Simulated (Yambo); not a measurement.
BSE-type run in Yambo on Pb₂SeS (space group P4/mmm, No. 123), at zero momentum.

Quantum ESPRESSO step (PBE, PseudoDojo standard norm-conserving files, scalar-relativistic):
```
&CONTROL
  calculation = 'nscf'
  pseudo_dir = './pseudo'
  outdir = './out'
/
&SYSTEM
  ibrav = 0
  nat = 4
  ntyp = 3
  ecutwfc = 86.0
  ecutrho = 344.0
  occupations = 'fixed'
  force_symmorphic = .true.
  nbnd = 70
/
&ELECTRONS
  conv_thr = 4e-09
  diago_full_acc = .true.
  diago_thr_init = 1e-08
/
ATOMIC_SPECIES
S 32.0600 S.upf
Se 78.9710 Se.upf
Pb 207.2000 Pb.upf
CELL_PARAMETERS angstrom
  4.239993828000   0.000000000000   0.000000000000
  0.000000000000   4.239993828000   0.000000000000
  0.000000000000   0.000000000000   6.019450096000
ATOMIC_POSITIONS crystal
S   0.000000000000   0.000000000000   0.500000000000
Se   0.500000000000   0.500000000000   0.000000000000
Pb   0.000000000000   0.000000000000   0.000000000000
Pb   0.500000000000   0.500000000000   0.500000000000
K_POINTS automatic
6 6 4 0 0 0
```

Yambo input:
```
rim_cut
optics
bse
bss
dipoles
em1s
RandQpts= 1000000
RandGvec= 1 Ry
FFTGvecs= 40 Ry
Chimod= "HARTREE"
BSKmod= "SEX"
BSEmod= "resonant"
BSSmod= "hs"
BSENGexx= 15 Ry
BSENGBlk= 4 Ry
% KfnQP_E
 0.153 | 1.0 | 1.0 |
%
% BSEQptR
 1 | 1 |
%
% BSEBands
 20 | 33 |
%
% BEnRange
 0.0 | 9.1 | eV
%
% BDmRange
 0.15 | 0.15 | eV
%
BEnSteps= 182
% BLongDir
 0.0 | 0.0 | 1.0 |
%
BSHayTrs= -0.02
BSSNEig= 24
WRbsWF
% BndsRnXs
 6 | 66 |
%
NGsBlkXs= 4 Ry
% LongDrXs
 1.0 | 1.0 | 1.0 |
%
```

From the report:

The dimension is k points × valence × conduction bands = 144 × 6 × 8 = 6912.
```
  [SLEPC] Approach                          : Krylov-Schur
  [SLEPC] Number of requested eigenvalues   :  24
  [SLEPC] Number of eigenvalues        [NEV]:  24
   [K] Dimension                                    :   6912
   [K] Bands                                        :   20   33
   [K] Exchange res                                 : yes
   [K] Correlation res                              : yes
   [K] W interaction is bare                        : no
   [K] RL vectors exchange                          :   699
   [K] RL vectors correlation                       :  123
   [W] Matrix size                                  :  123
   [W] Bands                                        :    6   66
   [W] Coulomb Cutoff                               : none
   [W] Hxc Kernel                                   : HARTREE
```

Bands and orbitals come from the standard potentials; the scissor and the G0W0 gaps come from a run at the same geometry on the stringent ones, which hold whole semicore shells in the valence.

Spin-orbit coupling is not included.

Geometry relaxed with PBEsol.

The structure is a Materials Project entry; no match was found in the copy of COD used, and its stability was not checked.
